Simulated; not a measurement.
ScGe$_{2}$P$_{4}$:
```xyz
7
Lattice="3.6507 0.0000 0.0000 -1.8254 3.1616 0.0000 0.0000 0.0000 46.0000" Properties=species:S:1:pos:R:3 pbc="T T F"
P      0.0000     2.1078    18.1599
Ge     1.8254     1.0539    19.1917
P      1.8254     1.0539    21.4715
Sc     0.0000     0.0000    23.0000
P      0.0000     2.1078    24.5285
Ge     0.0000     2.1078    26.8083
P      1.8254     1.0539    27.8401
```
Free-standing layer in the xy plane with vacuum along z and no interaction between images.

Relaxed with r²SCAN+D4.

Question: All from DFT-r²SCAN+D4 with PAW potentials, unless another level is named. Give the electronic character.

Answer: metallic.

Question: Predict the work function.

Answer: 5.80 eV.

Space group P-3m1 (MA2Z4 (octahedral core, outer Z over the far inner Z)-type). The layer was typed in or built on a layer type; whether it exists free-standing was not checked. Symmetry was held in the r²SCAN+D4 relaxation; whether a distortion lowers the energy is not shown. The workflow began spin-polarised and lost its moments. The cell computed holds one Sc atom, so antiferromagnetic order between Sc atoms was not within reach. Spin–orbit coupling is left out wherever it is not named.

Potentials: the later of the program's two PAW sets.
